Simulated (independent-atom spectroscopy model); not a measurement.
## Data sheet for Pt₂W from an independent-atom model

Density 20.881 g/cm³ (from a DFT-relaxed cell); formula mass 574 g/mol; mass fractions Pt 68.0 %, W 32.0 %.

**X-ray optical constants.** Computed refractive index n = 1 − δ + iβ (Henke tables, independent atoms, no near-edge structure). The attenuation length counts photoabsorption alone, and no critical angle is given where β exceeds 0.3 δ.

| hν (eV) | δ | β | attenuation length (μm) | critical angle (°) |
| --- | --- | --- | --- | --- |
| 277 | 9.282e-03 | 1.230e-02 | 0.0290 | – |
| 1253.6 | 1.443e-03 | 4.743e-04 | 0.166 | – |
| 1486.7 | 1.007e-03 | 2.803e-04 | 0.237 | 2.57 |
| 2984.3 | 3.253e-04 | 1.409e-04 | 0.235 | – |
| 5414.7 | 1.131e-04 | 1.925e-05 | 0.947 | 0.862 |
| 12398.4 | 2.063e-05 | 2.958e-06 | 2.69 | 0.368 |
| 14200 | 1.629e-05 | 2.437e-06 | 2.85 | 0.327 |
| 15600 | 1.386e-05 | 1.742e-06 | 3.63 | 0.302 |
| 23000 | 6.533e-06 | 4.261e-07 | 10.1 | 0.207 |

The total electron density is 5.04 per Å³.

**Electron-excited X-ray lines.** Calculated thin-foil intensities (RBEB ionisation, xraylib yields and rates) for an ideal detector. Only a fixed set of main lines is modelled (Kα, Kβ; from Sc Lℓ, Lη, Lα, Lβ1-4,6,15, Lγ1-3; from Gd Mα and Mβ, which are rough), and Siegbahn partners within 80 eV are merged at their weighted mean. Lines under 0.5 % are left out.

Conditions: 100 keV beam, spectrum up to 20 keV.

| energy (keV) | assignment | relative intensity |
| --- | --- | --- |
| 1.773 | W Mα1,2 | 53.3 |
| 1.834 | W Mβ | 16.8 |
| 2.050 | Pt Mα1,2 | 100.0 |
| 2.127 | Pt Mβ | 46.5 |
| 7.387 | W Lℓ | 1.3 |
| 8.266 | Pt Lℓ | 2.7 |
| 8.391 | W Lα1,2 | 27.2 |
| 9.362 | Pt Lα2 | 5.6 |
| 9.443 | Pt Lα1 | 49.7 |
| 9.525 | W Lβ4 | 1.8 |
| 9.672 | W Lβ1 | 12.0 |
| 9.819 | W Lβ3 | 2.2 |
| 9.960 | W Lβ2,15 | 4.8 |
| 9.975 | Pt Lη | 0.54 |
| 10.840 | Pt Lβ6 | 0.67 |
| 10.854 | Pt Lβ4 | 2.5 |
| 11.071 | Pt Lβ1 | 19.9 |
| 11.235 | Pt Lβ3 | 3.0 |
| 11.248 | Pt Lβ2,15 | 10.2 |
| 11.285 | W Lγ1 | 2.2 |
| 11.646 | W Lγ2,3 | 1.0 |
| 12.942 | Pt Lγ1 | 3.9 |
| 13.273 | Pt Lγ2 | 0.64 |
| 13.361 | Pt Lγ3 | 0.81 |

**Photoelectron survey.** Simulated survey. Each area is atoms × Dirac-Hartree-Slater cross section × dipole angular factor (unpolarised light) × TPP-2M mean free path, with flat transmission and tabulated elemental binding energies, so there are no chemical shifts. The TPP-2M gap parameter is set to 0, which shortens the paths if the solid is an insulator. At this photon energy non-dipole terms are ignored and TPP-2M is extrapolated. Listed are full shells bound by more than 14 eV, with kinetic energy above 150 eV and area above 1 % of the strongest (a doublet is listed only if both partners pass the cuts on binding and kinetic energy, and then whole if its stronger partner passes 1 %); Auger lines and the 2s levels of N, O and F are left out, and shallow levels are bands in real solids.

Conditions: photon energy 2984.3 eV, 54.7° between source and analyser.

```csv
binding energy (eV),assignment,relative intensity
31.4,W 4f7/2,3.6
33.6,W 4f5/2,2.8
36.8,W 5p3/2,1.7
45.3,W 5p1/2,0.90
51.7,Pt 5p3/2,4.5
65.3,Pt 5p1/2,2.3
71.2,Pt 4f7/2,12.0
74.5,Pt 4f5/2,9.5
101.7,Pt 5s,2.1
243.5,W 4d5/2,14.3
255.9,W 4d3/2,10.3
314.6,Pt 4d5/2,35.4
331.6,Pt 4d3/2,25.4
423.6,W 4p3/2,10.5
490.4,W 4p1/2,5.0
519.4,Pt 4p3/2,23.7
594.1,W 4s,3.9
609.1,Pt 4p1/2,10.7
725.4,Pt 4s,8.3
1809.0,W 3d5/2,49.6
1872.0,W 3d3/2,34.0
2122.0,Pt 3d5/2,100.0
2202.0,Pt 3d3/2,66.5
2281.0,W 3p3/2,16.7
2575.0,W 3p1/2,5.1
2820.0,W 3s,2.2
```

**X-ray fluorescence.** Simulated primary fluorescence of a thick homogeneous sample (Sherman equation, xraylib cascade cross sections); no secondary enhancement or detector response. Only a fixed set of main lines is modelled (Kα, Kβ; from Sc Lℓ, Lη, Lα, Lβ1-4,6,15, Lγ1-3; from Gd Mα and Mβ, which are rough), and Siegbahn partners within 80 eV are merged at their weighted mean. Lines under 1 keV or 0.3 % are left out.

Conditions: 17.479 keV photons, incidence 30°, take-off 60° from the surface.

| energy (keV) | assignment | relative intensity | depth (μm) |
| --- | --- | --- | --- |
| 1.773 | W Mα1,2 | 1.2 | 0.28 |
| 1.834 | W Mβ | 0.38 | 0.25 |
| 2.050 | Pt Mα1,2 | 2.4 | 0.20 |
| 2.127 | Pt Mβ | 1.3 | 0.21 |
| 7.387 | W Lℓ | 1.3 | 1.0 |
| 8.266 | Pt Lℓ | 4.7 | 1.2 |
| 8.391 | W Lα1,2 | 31.9 | 1.2 |
| 8.724 | W Lη | 0.60 | 1.3 |
| 9.362 | Pt Lα2 | 11.2 | 1.4 |
| 9.443 | Pt Lα1 | 100.0 | 1.4 |
| 9.525 | W Lβ4 | 3.1 | 1.4 |
| 9.612 | W Lβ6 | 0.42 | 1.4 |
| 9.672 | W Lβ1 | 25.2 | 1.4 |
| 9.819 | W Lβ3 | 4.0 | 1.4 |
| 9.960 | W Lβ2,15 | 6.8 | 1.4 |
| 9.975 | Pt Lη | 1.8 | 1.4 |
| 10.840 | Pt Lβ6 | 1.3 | 1.4 |
| 10.854 | Pt Lβ4 | 6.0 | 1.4 |
| 11.071 | Pt Lβ1 | 64.9 | 1.4 |
| 11.235 | Pt Lβ3 | 7.3 | 1.4 |
| 11.248 | Pt Lβ2,15 | 21.2 | 1.4 |
| 11.285 | W Lγ1 | 4.7 | 1.4 |
| 11.646 | W Lγ2,3 | 1.4 | 1.1 |
| 12.942 | Pt Lγ1 | 11.1 | 1.2 |
| 13.273 | Pt Lγ2 | 1.4 | 1.3 |
| 13.361 | Pt Lγ3 | 1.6 | 1.1 |

The depth is the 1/e sampling depth of each line in this geometry.
